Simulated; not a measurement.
According to PBE (plane waves, PAW), SnS in the orthorhombic phase (Cmcm; Sn on 4c, S on 4c) relaxes to a = 3.811 Å, b = 12.171 Å, c = 5.790 Å. Its formation energy from the elements is -0.39 eV/atom, with no fitted shifts.

It is gapped at this level: 1.17 eV (indirect). The electron mass is 0.37, 0.44, 0.97 mₑ (principal values). The hole mass is 0.97, 1.3, 1.8 mₑ (principal values).

The workflow started from a Materials Project entry (that database holds measured and hypothetical structures alike); the Crystallography Open Database files this formula in space group No. 63, but the cells were not matched. It is not the phase usual at ambient conditions (space group No. 62). Symmetry was held in the PBE relaxation; its stability against distortions is not shown here. A crystal of weakly bound layers computed without a dispersion correction: the cell and the soft elastic constants depend strongly on that. The references are the lowest solids computed at this level, not always the standard phases. Spin–orbit coupling is left out wherever it is not named.

Potentials: the later of the program's two PAW sets.
